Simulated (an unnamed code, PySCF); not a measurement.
What different calculations give for O2Si (SMILES O=[Si]=O)

**Molecular properties.** Dipole moment: 0.00 D (B3LYP/def2-TZVPD, PySCF) [1]. Dipole moment: 0.00 D (M06-2X/def2-TZVPD, PySCF) [1]. Dipole moment: 0.00 D (PBE/def2-TZVPD, PySCF) [1]. Dipole moment: 0.00 D (r2SCAN/def2-TZVPD, PySCF) [1]. Highest occupied level: -9.75 eV (B3LYP/def2-TZVPD, PySCF) [1]. Highest occupied level: -11.61 eV (M06-2X/def2-TZVPD, PySCF) [1]. Highest occupied level: -8.46 eV (PBE/def2-TZVPD, PySCF) [1]. Highest occupied level: -8.79 eV (r2SCAN/def2-TZVPD, PySCF) [1]. Mean static polarisability: 29.8 bohr³ (B3LYP/def2-TZVPD, PySCF) [1]. Mean static polarisability: 28.3 bohr³ (M06-2X/def2-TZVPD, PySCF) [1]. Mean static polarisability: 31.3 bohr³ (PBE/def2-TZVPD, PySCF) [1]. Mean static polarisability: 30.3 bohr³ (r2SCAN/def2-TZVPD, PySCF) [1]. Orbital gap: 5.87 eV (B3LYP/def2-TZVPD, PySCF) [1]. Orbital gap: 8.94 eV (M06-2X/def2-TZVPD, PySCF) [1]. Orbital gap: 3.97 eV (PBE/def2-TZVPD, PySCF) [1]. Orbital gap: 4.54 eV (r2SCAN/def2-TZVPD, PySCF) [1]. Atomisation energy De: 1244.9 kJ/mol (CCSD(T)/CBS(aug-cc-pV(T+d)Z,aug-cc-pV(Q+d)Z), the unnamed code) [2]. Dipole moment: 0.0 D (measured (NIST CCCBDB, as tabulated in the package chemicals)) [3]. Vertical electron affinity (to the doublet; negative means unbound): 1.48 eV (RI-MP2/CBS(aug-cc-pV(T+d)Z,aug-cc-pV(Q+d)Z)+[CCSD(T)-MP2]/aug-cc-pV(T+d)Z, the unnamed code) [2].

[1] gas phase, geometry ωB97X-D3(BJ)/def2-TZVP. [2] geometry B3LYP-D3(BJ)/def2-TZVP (unnamed code). Frozen core, no spin-orbit coupling. [3] gas phase.

Read each number with its level of theory.
